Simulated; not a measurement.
SiO₂ (rutile, space group No. 136) under volume change, DFT-r²SCAN with PAW potentials, shape and atoms relaxed at each volume.

```tsv
V (Å³/atom)	E − E(relaxed) (meV/atom)	P (GPa)	gap on the k-mesh (eV)
7.090	72.0	36.02	7.85
7.324	30.1	21.90	7.57
7.557	7.1	9.98	7.02
7.791	0.0	0.00	6.51
8.025	6.2	-8.23	6.06
8.259	23.2	-14.85	5.66
8.492	48.8	-19.94	5.33
```

Q: What does a third-order Birch–Murnaghan fit give for V₀, B₀ and B′?

A: V₀ = 7.79 Å³/atom, B₀ = 296 GPa, B′ = 5.5.

Q: How does the gap respond to pressure, taking a straight-line fit of the gap against ln V over all seven volumes?

A: dE_g/d ln V ≈ -14.7 eV, so dE_g/dP = −(dE_g/d ln V)/B₀ ≈ 50 meV/GPa (for the gap sampled on this mesh). This is an average over the range: around the relaxed volume the gap changes somewhat faster.

Space group P4_2/mnm (rutile). This is a known high-pressure phase of the composition, computed here at zero temperature. The cell was relaxed with r²SCAN under the symmetry of its start; of distortions, only those at the zone centre were tested.

Potentials: the later of the program's two PAW sets.
